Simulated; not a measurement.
Data:

LaSi2:
Space group I4₁/amd, origin choice 1 (No. 141); a = b = 4.342 Å, c = 13.850 Å, α = β = γ = 90.00°

```json
[
 {"atom": "Si", "site": "8e", "symmetry": "2mm.", "x": "0.0000", "y": "0.0000", "z": "0.4150"},
 {"atom": "La", "site": "4a", "symmetry": "-4m2", "x": "0.0000", "y": "0.0000", "z": "0.0000"}
]
```
(The calculation used a cell of 6 atoms; values per cell refer to that cell.)

This is the PBE-relaxed structure.

**Question.** All from the unnamed program at the PBE level (PAW), unless another level is named. Estimate the electronic character.

**Answer.** metallic (no gap).

**Question.** And the formation energy from the elements (no fitted shifts)?

**Answer.** -0.67 eV/atom.

**Question.** Predict the density of states at the Fermi level.

**Answer.** 0.54 states/eV per atom (mean over ±0.08 eV).

Space group I4_1/amd. The workflow started from an entry of the Crystallography Open Database (COD). Whether it is the stable phase at ambient conditions was not checked. The cell was relaxed with PBE under the symmetry of its start; whether a distortion lowers the energy is not shown. The references are the lowest solids computed at this level, not always the standard phases. Spin–orbit coupling is left out wherever it is not named.

Potentials: the later of the program's two PAW sets.
